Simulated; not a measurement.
## Two-dimensional W$_{2}$CS$_{2}$, first-principles data

W$_{2}$CS$_{2}$:
```xyz
5
Lattice="3.0950 0.0000 0.0000 -1.5475 2.6803 0.0000 0.0000 0.0000 38.0000" Properties=species:S:1:pos:R:3 pbc="T T F"
S      0.0000     1.7869    16.0679
W      1.5475     0.8934    17.6727
C      0.0000     0.0000    19.0388
W      0.0000     1.7869    20.2987
S      0.0000     0.0000    21.9321
```
Free-standing layer in the xy plane with vacuum along z and no interaction between images.

Method: PBE (plane waves, PAW). Lattice and atoms are relaxed at this level; other levels are named.

**Structure**

```json
{
  "In-plane lattice": "a = 3.095 Å",
  "distance_between_the_outermost_nuclei": "5.86 Å"
}
```

**Electronic structure**

```json
{
  "electronic_character": "metallic",
  "work_function": "5.03 from the upper, 4.67 eV from the lower vacuum level",
  "step_of_the_vacuum_level_across_the_layer": "0.36 eV",
  "Gap with spin–orbit coupling": "none"
}
```

**Phonons**

```json
{
 "highest_zone_centre_frequency": "604 cm⁻¹",
 "Dynamical stability at Γ": "no clearly imaginary mode"
}
```

Space group P3m1 (M2XT2 MXene (mixed sites)-type). The layer was typed in or built on a layer type; whether it exists free-standing was not checked. The cell was relaxed with PBE under the symmetry of its start. The run is not spin-polarised. As this level gives no gap, phonon frequencies hold no LO–TO term and depend on the k-mesh and smearing (Fermi–Dirac, 0.1 eV here). Scalar-relativistic: spin–orbit coupling is off unless named, which matters more the heavier the elements.

Potentials: the later of the program's two PAW sets.
